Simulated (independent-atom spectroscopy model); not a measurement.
Ion backscattering of SrFeO₃

Material: SrFeO₃, density 5.664 g/cm³ (from a DFT-relaxed cell). Calculated for a thin film: kinematic factor at the mean atomic weight, Rutherford cross section in the laboratory frame with L'Ecuyer screening, area = atoms × cross section. Energy loss, isotope splitting and nuclear resonances are left out, resolution is ideal, and atoms about as light as the ion give no peak.

Conditions: 2.3 MeV ⁴He ions, scattering angle 170°.

| energy (keV) | assignment | relative intensity | kinematic factor | cross section (b/sr) |
| --- | --- | --- | --- | --- |
| 834 | O | 11.8 | 0.3625 | 0.0560 |
| 1730 | Fe | 46.6 | 0.7520 | 0.663 |
| 1918 | Sr | 100.0 | 0.8340 | 1.42 |

**Question.** How do the shares of the listed intensity compare with the atomic fractions?

**Answer.** Sr: 63.1 % of the intensity, 20.0 % of the atoms; Fe: 29.4 % of the intensity, 20.0 % of the atoms; O: 7.5 % of the intensity, 60.0 % of the atoms. The Rutherford cross section grows roughly as Z².
